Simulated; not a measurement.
Clean, relaxed (111) surface of Ge, space group Fd-3m (No. 227) (top face towards +c; atoms held fixed, by place in the list: 1, 2, 3, 4, 5, 6, 7, 8, 9, 10, 11, 12):

```yaml
crystal:
  lattice:
    - [8.06015, 0.00000, 0.00000]
    - [-4.03007, 6.98029, 0.00000]
    - [0.00000, 0.00000, 24.40372]
  atoms:
    - { symbol: Ge, position: [0.66667, 0.33333, 0.34831] }
    - { symbol: Ge, position: [0.66667, 0.83333, 0.34831] }
    - { symbol: Ge, position: [0.16667, 0.33333, 0.34831] }
    - { symbol: Ge, position: [0.16667, 0.83333, 0.34831] }
    - { symbol: Ge, position: [0.50000, 0.50000, 0.38202] }
    - { symbol: Ge, position: [0.50000, 0.00000, 0.38202] }
    - { symbol: Ge, position: [0.00000, 0.50000, 0.38202] }
    - { symbol: Ge, position: [0.00000, 0.00000, 0.38202] }
    - { symbol: Ge, position: [0.00000, 0.50000, 0.48315] }
    - { symbol: Ge, position: [0.00000, 0.00000, 0.48315] }
    - { symbol: Ge, position: [0.50000, 0.50000, 0.48315] }
    - { symbol: Ge, position: [0.50000, 0.00000, 0.48315] }
    - { symbol: Ge, position: [0.83333, 0.66667, 0.51699] }
    - { symbol: Ge, position: [0.83333, 0.16667, 0.51699] }
    - { symbol: Ge, position: [0.33333, 0.66667, 0.51699] }
    - { symbol: Ge, position: [0.33333, 0.16667, 0.51699] }
    - { symbol: Ge, position: [0.33333, 0.66667, 0.62115] }
    - { symbol: Ge, position: [0.33333, 0.16667, 0.62115] }
    - { symbol: Ge, position: [0.83333, 0.66667, 0.62115] }
    - { symbol: Ge, position: [0.83333, 0.16667, 0.62115] }
    - { symbol: Ge, position: [0.16667, 0.83333, 0.65392] }
    - { symbol: Ge, position: [0.16667, 0.33333, 0.65392] }
    - { symbol: Ge, position: [0.66667, 0.83333, 0.65392] }
    - { symbol: Ge, position: [0.66667, 0.33333, 0.65392] }
```

The calculation used DFT PBE+D3(BJ), scalar-relativistic, plane waves, PAW. Plane waves to 420 eV, a k mesh through Γ of 6×6×1 on the computed 24-atom cell and Gaussian smearing (0.10 eV); no spin polarisation. The cell repeats along c with a dipole correction in the vacuum.

HfCl$_{3}$ is adsorbed on the top face, one adsorbate per 56.3 Å², and relaxed from 2 starting sites (fractions of a and b). The adsorption energy is E(slab + adsorbate) − E(slab) − E(free adsorbate, spin-polarised where open-shell). Heights count from the highest slab atom after relaxation. Δφ is the top face's. Δp counts per cell along +c. Bonded neighbours lie within 1.25 times the sum of covalent radii (1.35 for H) and, on that scale, within 12 % of the closest. With the adsorbate the cell is lengthened along c to keep the vacuum.

| start | ends at | E_ads (eV) | height (Å) | shortest contact | Δφ (eV) | Δp (e·Å) | whole? |
| --- | --- | --- | --- | --- | --- | --- | --- |
| top (Ge) at (0.17, 0.83) | (0.17, 0.83), 1 bonded neighbour (Ge) | -2.71 | 2.59 | Hf–Ge 2.68 Å | -0.03 | +0.003 | yes |
| hollow (Ge-Ge) at (0.00, 0.00) | (0.00, 0.00), 3 bonded neighbours (Ge), largest slab move 0.6 Å | -2.67 | 2.13 | Hf–Ge 3.10 Å | +1.04 | -0.359 | yes |

Among the sites tried, the lowest end comes from the top (Ge) at (0.17, 0.83) start; other sites may lie lower.

Each end is the local minimum or symmetric point that its start leads to. The slab is only 7.4 Å thick, so the energies aren't converged with thickness.

For at least one of the starts the bottom face's work function also shifts by over 0.1 eV: the slab is too thin to screen the adsorbate, so the work functions aren't converged with thickness.

Spin polarisation was left out, and a magnetic state may lie lower.

Wall time of the runs, where recorded: PBE+D3(BJ) cell relaxation (2 atoms), 4.9 s on 4 threads of Arm Neoverse V1; PBE+D3(BJ) relaxation (4 runs, 4 to 28 atoms), 2.3 to 23 min each on 1 to 8 threads (processor not recorded). Launch command of the longest: `dft run input.yaml --threads 8 --pin off --max-ram 22528MiB --backend cpu --events-out ev --progress --plain --runs-dir out`. The times give a sense of scale, and aren't a controlled comparison. Some hosts were shared, so the times are rough. The program was a development build.
